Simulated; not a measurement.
C₂N:
```xyz
18
Lattice="8.3209 0.0000 0.0000 -4.1604 7.2061 0.0000 0.0000 0.0000 26.0000" Properties=species:S:1:pos:R:3 pbc="T T F"
C      1.4484     4.7922    13.0000
C      0.7139     6.0643    13.0000
C     -0.7139     6.0643    13.0000
C     -1.4484     4.7922    13.0000
C     -0.7345     3.5557    13.0000
C      0.7345     3.5557    13.0000
C      5.6088     2.4139    13.0000
C      4.8949     3.6504    13.0000
C      3.4260     3.6504    13.0000
C      2.7121     2.4139    13.0000
C      3.4466     1.1418    13.0000
C      4.8743     1.1418    13.0000
N      2.7542     0.0000    13.0000
N      1.3771     2.3852    13.0000
N     -1.3771     2.3852    13.0000
N      5.5667     0.0000    13.0000
N      2.7834     4.8209    13.0000
N     -2.7834     4.8209    13.0000
```
Free-standing layer in the xy plane with vacuum along z and no interaction between images.

In-plane strain on the PBE-relaxed layer, atoms relaxed; PBE in a plane-wave PAW code. Band edges on the k-mesh, from the upper vacuum level. Strained cells keep their symmetry and size, so buckling under compression is not allowed; words on stability below refer to the unstrained layer.

```json
[
 {"strain x / y (%)": "-4 / -4", "ΔE (meV/atom)": "74.0", "tension xx (N/m)": "-9.69", "tension yy (N/m)": "-9.69", "VBM (eV)": "-5.87", "CBM (eV)": "-4.35"},
 {"strain x / y (%)": "-2 / -2", "ΔE (meV/atom)": "[?]", "tension xx (N/m)": "[?]", "tension yy (N/m)": "[?]", "VBM (eV)": "[?]", "CBM (eV)": "[?]"},
 {"strain x / y (%)": "-1 / 0", "ΔE (meV/atom)": "1.7", "tension xx (N/m)": "-1.64", "tension yy (N/m)": "-0.45", "VBM (eV)": "-6.07", "CBM (eV)": "-4.38"},
 {"strain x / y (%)": "0 / 0", "ΔE (meV/atom)": "0.0", "tension xx (N/m)": "0.00", "tension yy (N/m)": "0.00", "VBM (eV)": "-6.10", "CBM (eV)": "-4.39"},
 {"strain x / y (%)": "1 / 0", "ΔE (meV/atom)": "1.6", "tension xx (N/m)": "1.55", "tension yy (N/m)": "0.43", "VBM (eV)": "-6.11", "CBM (eV)": "-4.40"},
 {"strain x / y (%)": "2 / 2", "ΔE (meV/atom)": "[?]", "tension xx (N/m)": "[?]", "tension yy (N/m)": "[?]", "VBM (eV)": "[?]", "CBM (eV)": "[?]"},
 {"strain x / y (%)": "4 / 4", "ΔE (meV/atom)": "61.7", "tension xx (N/m)": "6.79", "tension yy (N/m)": "6.79", "VBM (eV)": "-6.12", "CBM (eV)": "-4.51"}
]
```

Problem. What belongs in the gaps?

Solution. 
- 2 / 2, ΔE (meV/atom): 16.1
- 2 / 2, tension xx (N/m): 3.72
- 2 / 2, tension yy (N/m): 3.72
- 2 / 2, VBM (eV): -6.16
- 2 / 2, CBM (eV): -4.45
- -2 / -2, ΔE (meV/atom): 17.7
- -2 / -2, tension xx (N/m): -4.44
- -2 / -2, tension yy (N/m): -4.44
- -2 / -2, VBM (eV): -6.02
- -2 / -2, CBM (eV): -4.37

Space group P6/mmm (holey C2N-type). The layer was typed in or built on a layer type; whether it exists free-standing was not checked. It is flat by the symmetry kept. The cell was relaxed with PBE under the symmetry of its start; its stability against distortions is not shown here.

Potentials: the later of the program's two PAW sets.
